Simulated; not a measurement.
Input file for the unnamed code:

Unnamed-code input:
```yaml
crystal:
  lattice:
    - [-1.9118129372, 1.9118129372, 4.2813286235]
    - [1.9118129372, -1.9118129372, 4.2813286235]
    - [1.9118129372, 1.9118129372, -4.2813286235]
  atoms:
    - { symbol: Al, position: [0.5, 0.5, 0.0] }
    - { symbol: Al, position: [0.75, 0.25, 0.5] }
    - { symbol: Al, position: [0.25, 0.75, 0.5] }
    - { symbol: Ti, position: [0.0, 0.0, 0.0] }
kpoints:
  mp_grid: { grid: [15, 15, 15] }
  band_path:
    path:
      - [[0.0, 0.0, 0.0], [0.0, 0.0, 0.5], [0.25, 0.25, 0.25], [0.0, 0.5, 0.0], [0.0, 0.0, 0.0], [0.5, 0.5, -0.5], [0.2998509768, 0.7001490232, -0.2998509768]]  # Γ-X-P-N-Γ-M-S
      - [[-0.2998509768, 0.2998509768, 0.2998509768], [0.0, 0.0, 0.0]]  # S_0-Γ
      - [[0.0, 0.0, 0.5], [-0.0997019535, 0.0997019535, 0.5]]  # X-R
      - [[0.5, 0.5, -0.0997019535], [0.5, 0.5, -0.5]]  # G-M
    npoints: 12
hamiltonian:
  xc: r2scan
  pseudopotentials: { kind: paw }
scf:
  n_extra_bands: 8
  convergence: { dr2_threshold: 0.0000000001 }
  occupations: { method: gaussian, width: 0.1 }
checkpoint: { write: metal.run }
output:
  forces: true
  stress: true
  eigenvalues: true
  cutoff_correction: 700 eV
  dos:
    e_range: [-15.0, 12.0]
    de: 0.05
    nscf_kmesh: { grid: [23, 23, 23] }
    projected: { site_lists: { cell: [Al, Ti] } }
```

Output (shortened):

```
Pseudopotentials: kind: paw
Pseudopotential: Al, paw, valence charge 3
Pseudopotential: Ti, paw, valence charge 12
Functional definition: r2SCAN
Crystal: 4 atoms, lattice volume = 62.594 Å³
Basis set: ecut = 500 eV, 1555 PW (Γ), exchange–correlation on 160×160×160 points (64 copies of the dense FFT grid, shifted against one another)
Bands: 19, of which v1, the nominal top of the filled ones, is band 11 counted from 1 (10 counted from 0)
Symmetry: 16 space group operations
Space group: I4/mmm (ITA 139), of the structure as read, at distance tolerance 4.0e-5 Å
k-points: 288 of 3375
PAW frozen core: Al, regenerated for the run's functional
PAW frozen core: Ti, regenerated for the run's functional
Initial wavefunctions: pseudopotential atomic-orbital guess
Eigensolver: davidson
Functional: x = r2scan, c = r2scan; τ floored in thin density (d = 2e-4 eV/Å³)
SCF iter   1: F=—  HF=-4127.309728 eV  |F-HF|=—  |Δ(HF+E_count)|=         —  Δρ=1.24e-2  dr2=1.27e-1  dr2_τ=2.76e-2  ethr=1.77e-3  ⟨swp⟩=6.2  Hψ=31376  notcnv=0  defer=2
all-band conjugate gradients solve this SCF's bands
preconditioner: auto → Kerker (q_TF=auto, 2.274 Å⁻¹)
SCF iter   2: F=—  HF=-4127.349006 eV  |F-HF|=—  |Δ(HF+E_count)|=   3.93e-2  Δρ=4.75e-3  dr2=1.68e-2  dr2_τ=3.26e-3  ethr=6.05e-4  ⟨swp⟩=2.9  Hψ=12508  notcnv=0  defer=696
SCF iter   3: F=—  HF=-4127.348172 eV  |F-HF|=—  |Δ(HF+E_count)|=   8.34e-4  Δρ=2.36e-3  dr2=3.25e-3  dr2_τ=7.59e-5  ethr=8.01e-5  ⟨swp⟩=2.1  Hψ=6913  notcnv=0  defer=696
SCF iter   4: F=—  HF=-4127.348148 eV  |F-HF|=—  |Δ(HF+E_count)|=   2.37e-5  Δρ=2.58e-4  dr2=4.58e-5  dr2_τ=3.16e-6  ethr=1.55e-5  ⟨swp⟩=2.5  Hψ=7470  notcnv=0  defer=696
SCF iter   5: F=—  HF=-4127.348173 eV  |F-HF|=—  |Δ(HF+E_count)|=   2.44e-5  Δρ=1.05e-4  dr2=8.38e-6  dr2_τ=4.22e-7  ethr=2.18e-7  ⟨swp⟩=2.6  Hψ=6761  notcnv=0  defer=696
SCF iter   6: F=—  HF=-4127.348175 eV  |F-HF|=—  |Δ(HF+E_count)|=   1.85e-6  Δρ=2.98e-5  dr2=8.28e-7  dr2_τ=2.01e-8  ethr=3.99e-8  ⟨swp⟩=1.0  Hψ=4776  notcnv=0  defer=696
SCF iter   7: F=—  HF=-4127.348176 eV  |F-HF|=—  |Δ(HF+E_count)|=   1.35e-6  Δρ=3.78e-6  dr2=1.08e-8  dr2_τ=3.64e-10  ethr=3.94e-9  ⟨swp⟩=1.9  Hψ=5366  notcnv=0  defer=696
SCF iter   8: F=—  HF=-4127.348176 eV  |F-HF|=—  |Δ(HF+E_count)|=   1.51e-9  Δρ=7.50e-7  dr2=8.02e-10  dr2_τ=1.93e-11  ethr=5.15e-11  ⟨swp⟩=2.3  Hψ=6352  notcnv=0  defer=696
SCF iter   9: F=-4127.348176 eV  HF=-4127.348176 eV  |F-HF|=7.00e-11  |Δ(HF+E_count)|=  7.09e-11  Δρ=2.99e-7  dr2=9.75e-11  dr2_τ=1.25e-12  ethr=1.00e-12  ⟨swp⟩=8.1  Hψ=24925  notcnv=0
SCF 1 converged in 9 iterations: F = -4127.348176 eV  dr2 = 9.75e-11
NSCF: frozen V_eff on 112 k-points
NSCF: frozen V_eff on 936 k-points
SCF converged after 9 iterations
Free energy (F): -4127.348176 eV
Harris-Foulkes:  -4127.348176 eV  (|F-HF|=7.00e-11)
Internal energy: -4127.340071 eV  (E = F + TS)
E sigma→0 (E₀):  -4127.344123 eV
Entropy (-TS):   -0.008105 eV (-2.026 meV/atom)
Estimated correction to a cutoff of 700 eV: -0.003379 eV
Fermi energy:    9.700917 eV
--- Per-component energies (eV) ---
  E_band       = -166.010277
  E_kinetic    = 345.074053
  E_local      = -1183.903884  (includes V_loc(G=0)·N_el)
  E_nonlocal   = 37.660151
  E_hartree    = 521.247796
  E_xc         = -204.756936
  E_vxc        = -228.356749  (∫ρ·V_xc dr)
  E_paw        = -2477.172292  (= ΣΔE_a)
  E_vpaw       = -191.721360  (= ΣTr[D̂ρ^β])
  E_aug_tail   = 0.000093  (compensation charges beyond the density's cutoff)
  E_vtau       = 12.741426  (kinetic-family band-sum trace: ∫τ·v_τ [+ j·A + Jᵃ·Aᵃ] dr)
  E_ewald      = -1165.055270
  E_core_change = -0.433781  (= ΣΔE_core)
  E_smearing   = -0.008105  (= −TS)
  E_closure    = 0.000000  (closes the sum)
  Σ components = -4127.348176   (vs F -4127.348176, Δ=0.00e0)
  [band-id]    e_kinetic+e_local+e_nonlocal+2·e_hartree+e_vxc+e_vpaw+e_augmentation_tail+e_vtau = -166.010678   (vs E_band -166.010277, Δ=-4.00e-4)
--- Forces (eV/Å), atoms counted from 1 ---
  atom   1  Al     0.00000000     0.00000000     0.00000000
  atom   2  Al     0.00000000     0.00000000     0.00000000
  atom   3  Al     0.00000000     0.00000000     0.00000000
  atom   4  Ti     0.00000000     0.00000000     0.00000000
  max |Σ_I F_I| component: 6.94e-18 eV/Å
--- Stress (GPa, compression-positive) ---
       -0.002070       0.000000       0.000000
        0.000000      -0.002070       0.000000
        0.000000       0.000000      -0.001729
  P = ⅓ Tr σ = -0.0020 GPa (-0.020 kbar)
  The stress holds the Pulay correction. Without it, at fixed plane waves, as pw.x and ABINIT print it: P = -0.0295 GPa
  The stress includes an estimate of the error left by incomplete SCF convergence (largest component 0.0002 GPa).
--- Band table (eV; the first three rows and the last of 288) ---
  k-point 0: bands = ["-49.1330", "-24.3893", "-24.3893", "-24.3217", "-1.0485", "6.7340", "6.8086", "8.2385", "8.3835", "8.3835", "10.5649", "11.4626", "11.4626", "11.8890", "12.5811", "13.7697", "13.7697", "13.7892", "16.6606"]
  k-point 1: bands = ["-49.1329", "-24.3906", "-24.3904", "-24.3215", "-0.9501", "6.7587", "6.8162", "8.0993", "8.1129", "8.3521", "10.1033", "11.5942", "11.6397", "11.7836", "12.8172", "13.7653", "13.9680", "14.1998", "16.8481"]
  k-point 2: bands = ["-49.1325", "-24.3943", "-24.3935", "-24.3210", "-0.6571", "6.6097", "7.0472", "7.4690", "7.8161", "8.2915", "9.2293", "11.6850", "11.8390", "11.8685", "13.0909", "13.6965", "14.7721", "15.2255", "15.6660"]
  k-point 287: bands = ["-49.1329", "-24.3909", "-24.3895", "-24.3249", "0.7132", "1.6702", "7.2880", "8.5518", "8.6381", "9.7775", "10.4193", "10.4911", "10.7198", "13.0690", "15.0175", "16.0508", "16.2405", "16.3498", "16.5236"]
  band table: 19 of 19 bands, residual norms ≤ 1.0e-3 eV
```

Cost: around 2.2 core-minutes (rough) on shared cores.

Symmetry was held in the r²SCAN relaxation; of distortions, only those at the zone centre were tested. No spin polarisation was allowed. Axis ratios of metals converge slowly with the k-mesh, so a and c are less sure than the volume.

Potentials: the later of the program's two PAW sets.

The unnamed code is a plane-wave DFT program.
